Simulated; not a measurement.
CeO2 (fluorite), relaxed with r²SCAN (plane waves, PAW): a = b = c = 5.4373 Å, α = β = γ = 90.00°.

| Quantity | Result |
|---|---|
| gap (eV) | 2.20 |
| ΔH_f (eV/atom) | -3.69 |
| B₀ by P(V) fit (GPa) | 191 |
| electron conductivity mass (mₑ) | 3.3 |

Q: The same phase is relaxed and computed with PBE in the same code. What are the cell and these values now?

A: a = b = c = 5.4643 Å, α = β = γ = 90.00°.

gap (eV): 1.89
ΔH_f (eV/atom): -3.41
B₀ by P(V) fit (GPa): 174
electron conductivity mass (mₑ): 3.4

The 4f shell is in the valence, and the state reached may lie above the lowest one. Began spin-polarised and lost the moments: CeO2, fluorite with r²SCAN; CeO2, fluorite with PBE. All cells were relaxed under the symmetry of their starts (and spin orders); stability against distortions was not tested throughout. No Hubbard U is applied. Scalar-relativistic: spin–orbit coupling is off unless named, which matters more the heavier the elements.

Potentials: the later of the program's two PAW sets.

The program is a plane-wave DFT code.

Formation energies count from the lowest solids of the elements computed at the same level, not from gases.
